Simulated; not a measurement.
Consider the following.

SrTe:
```
SrTe
1.0
    0.00000     3.30349     3.30349
    3.30349     0.00000     3.30349
    3.30349     3.30349     0.00000
Sr Te
1 1
Cartesian
  0.00000   0.00000   0.00000
  3.30349   3.30349   3.30349
```

This is the PBEsol-relaxed structure.

Problem. All from the unnamed program at the PBEsol level (PAW), unless another level is named. Estimate the formation energy from the elements (no fitted shifts).

Solution. -1.74 eV/atom.

Problem. Give the electron effective mass with spin–orbit coupling.

Solution. 0.24, 0.24, 1.3 mₑ (principal values).

Problem. Next, the hole effective mass, band 3 of 3 at the edge?

Solution. 0.14 along [100], 0.16 along [110], 0.17 along [111] (mₑ).

Problem. Give the hole effective mass, band 1 of 3 at the edge.

Solution. 0.85 along [100], 0.85 along [110], 0.58 along [111] (mₑ).

Problem. What about the HSE06 gap on the PBEsol cell?

Solution. 2.37 eV.

Space group Fm-3m (rock salt). The cell was relaxed with PBEsol under the symmetry of its start. The references are the lowest solids computed at this level, not always the standard phases. Spin–orbit coupling is left out wherever it is not named.

Potentials: the later of the program's two PAW sets.
